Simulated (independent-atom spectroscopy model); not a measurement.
Line intensities are computed for a thin foil, without absorption or detector efficiency. Only a fixed set of main lines is modelled (Kα, Kβ; from Sc Lℓ, Lη, Lα, Lβ1-4,6,15, Lγ1-3; from Gd Mα and Mβ, which are rough), and Siegbahn partners within 80 eV are merged at their weighted mean. Lines under 0.5 % are left out. Conditions: 200 keV beam, spectrum up to 10 keV.

**Question.** Every element of the compound shows at least one peak. Which elements are present, and in what ratio?

| energy (keV) | relative intensity |
| --- | --- |
| 0.525 | 100.0 |
| 1.291 | 32.4 |
| 1.328 | 12.3 |
| 2.010 | 43.7 |
| 2.136 | 1.9 |
| 5.743 | 2.0 |
| 6.491 | 47.1 |
| 6.534 | 0.56 |
| 7.204 | 4.0 |
| 7.248 | 20.7 |
| 7.370 | 5.5 |
| 7.636 | 8.0 |
| 8.426 | 3.6 |
| 8.737 | 2.3 |

In this model the signal per atom, relative to the largest, is 0.531 for the peak at 0.525, 1.00 for the peak at 6.491, 0.928 for the peak at 2.010.

**Answer.** DyPO₄. Assignments: 0.525 O Kα1,2, 1.291 Dy Mα1,2, 1.328 Dy Mβ, 2.010 P Kα1,2, 2.136 P Kβ1,3, 5.743 Dy Lℓ, 6.491 Dy Lα1,2, 6.534 Dy Lη, 7.204 Dy Lβ4, 7.248 Dy Lβ1, 7.370 Dy Lβ3, 7.636 Dy Lβ2,15, 8.426 Dy Lγ1, 8.737 Dy Lγ2,3. Intensity over signal per atom gives O 100.0/0.531 ≈ 190, Dy 47.1/1.00 ≈ 47, P 43.7/0.928 ≈ 47, in the ratio 4 : 1 : 1.
